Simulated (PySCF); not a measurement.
A molecule has these computed properties:

```
Item                                                                                                  Result
------------------------------------------------------------------------------------------------  ----------
orbital gap (r2SCAN/def2-TZVPD, PySCF; gas phase, geometry PBE0-D3(BJ)/def2-TZVP)                    4.55 eV
dipole moment (PBE0/def2-TZVPD, PySCF; gas phase, geometry PBE0-D3(BJ)/def2-TZVP)                     2.40 D
dipole moment (r2SCAN/def2-TZVPD, PySCF; gas phase, geometry PBE0-D3(BJ)/def2-TZVP)                   2.35 D
highest occupied level (PBE0/def2-TZVPD, PySCF; gas phase, geometry PBE0-D3(BJ)/def2-TZVP)          -7.72 eV
highest occupied level (r2SCAN/def2-TZVPD, PySCF; gas phase, geometry PBE0-D3(BJ)/def2-TZVP)        -6.89 eV
orbital gap (PBE0/def2-TZVPD, PySCF; gas phase, geometry PBE0-D3(BJ)/def2-TZVP)                      5.94 eV
mean static polarisability (r2SCAN/def2-TZVPD, PySCF; gas phase, geometry PBE0-D3(BJ)/def2-TZVP)  58.2 bohr³
mean static polarisability (PBE0/def2-TZVPD, PySCF; gas phase, geometry PBE0-D3(BJ)/def2-TZVP)    58.4 bohr³
```

**Question.** Identify it.
A) H2ClSb (SMILES [Cl][SbH2])
B) I2Sb (SMILES [I][Sb][I], multiplicity 2)
C) Cl3Se (SMILES Cl[Se](Cl)Cl, multiplicity 2)
D) H2Sb (SMILES [SbH2], multiplicity 2)

**Answer.** A, H2ClSb (SMILES [Cl][SbH2]). The others differ: H2Sb (SMILES [SbH2], multiplicity 2) has dipole moment 0.29 D (r2SCAN/def2-TZVPD, PySCF; gas phase, geometry B3LYP-D3(BJ)/def2-TZVPD) and mean static polarisability 46.9 bohr³ (r2SCAN/def2-TZVPD, PySCF; gas phase, geometry B3LYP-D3(BJ)/def2-TZVPD); I2Sb (SMILES [I][Sb][I], multiplicity 2) has mean static polarisability 123 bohr³ (PBE0/def2-TZVPD, PySCF; gas phase, geometry B3LYP-D3(BJ)/def2-SVP) and dipole moment 1.78 D (PBE0/def2-TZVPD, PySCF; gas phase, geometry B3LYP-D3(BJ)/def2-SVP); Cl3Se (SMILES Cl[Se](Cl)Cl, multiplicity 2) has dipole moment 0.88 D (PBE0/def2-TZVPD, PySCF; gas phase, geometry B3LYP-D3(BJ)/def2-SVP) and mean static polarisability 89.5 bohr³ (PBE0/def2-TZVPD, PySCF; gas phase, geometry B3LYP-D3(BJ)/def2-SVP).
